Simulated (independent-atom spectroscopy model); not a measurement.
X-ray reflectivity of MgF₂ / Si

Model calculation of the specular X-ray reflectivity by Parratt recursion with Névot-Croce roughness and Henke factors; no beam divergence or background; θ is the grazing angle of incidence, not 2θ. Photon energy 8047.8 eV; layers from the top.

```
layer  density (g/cm³)  thickness (nm)  roughness of its top (nm)
 MgF₂             2.99              45                       0.98
   Si             2.33       substrate                       0.92
```

(θ (°), log₁₀ R): (0.070, 0.00), (0.090, 0.00), (0.110, 0.00), (0.130, -0.01), (0.150, -0.01), (0.170, -0.01), (0.190, -0.01), (0.210, -0.01), (0.230, -0.02), (0.250, -0.14), (0.270, -0.96), (0.290, -0.85), (0.310, -1.45), (0.330, -1.44), (0.350, -1.43), (0.370, -1.81), (0.390, -2.06), (0.410, -1.90), (0.430, -1.98), (0.450, -2.32), (0.470, -2.51), (0.490, -2.35), (0.510, -2.38), (0.530, -2.66), (0.550, -2.93), (0.570, -2.80), (0.590, -2.74), (0.610, -2.91), (0.630, -3.23), (0.650, -3.26), (0.670, -3.11), (0.690, -3.15), (0.710, -3.41), (0.730, -3.66), (0.750, -3.54), (0.770, -3.45), (0.790, -3.57), (0.810, -3.87), (0.830, -3.99), (0.850, -3.82), (0.870, -3.80), (0.890, -3.99), (0.910, -4.29), (0.930, -4.28), (0.950, -4.13), (0.970, -4.16), (0.990, -4.40), (1.010, -4.67), (1.030, -4.56), (1.050, -4.44), (1.070, -4.53), (1.090, -4.81), (1.110, -5.01), (1.130, -4.85), (1.150, -4.77), (1.170, -4.91), (1.190, -5.22), (1.210, -5.33), (1.230, -5.16), (1.250, -5.12)

The reflectivity stays below one half from 0.27° on. Away from its ends the grid shows 12 minima deeper than 0.02 in log₁₀ R, and log₁₀ R is -5.1 at 1.25°.
